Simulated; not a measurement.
HgTe in space group P4_2/mmc (No. 131; Hg on 2c, Te on 2e) at seven volumes, the unnamed program at the PBE level (PAW), shape and atoms relaxed at each. One row is withheld.

```
V (Å³/atom)  P (GPa)
-----------  -------
35.300             ?
36.464          1.34
37.628          0.55
38.792          0.03
39.955         -0.40
41.119         -0.87
42.283         -1.32
```

### Question
Fit the shown pressures and predict the withheld one.

### Answer
P = (3/2)B₀(x^(7/2) − x^(5/2))[1 + (3/4)(B′ − 4)(x − 1)] with x = (V₀/V)^(2/3). Least squares on the six rows gives V₀ = 38.888 Å³/atom, B₀ = 17.9 GPa, B′ = 3.75. At V = 35.300, x = 1.0667 and P = 2.08 GPa. The run itself gave 2.16 GPa.

The cell is a constructed one: a structure type filled with these elements; neither database checked (COD, Materials Project) lists it. It is not the phase usual at ambient conditions (space group No. 216). The PBE relaxation kept the symmetry of its start; whether a distortion lowers the energy is not shown. Scalar-relativistic: spin–orbit coupling is off unless named, which matters more the heavier the elements.

Potentials: the later of the program's two PAW sets.
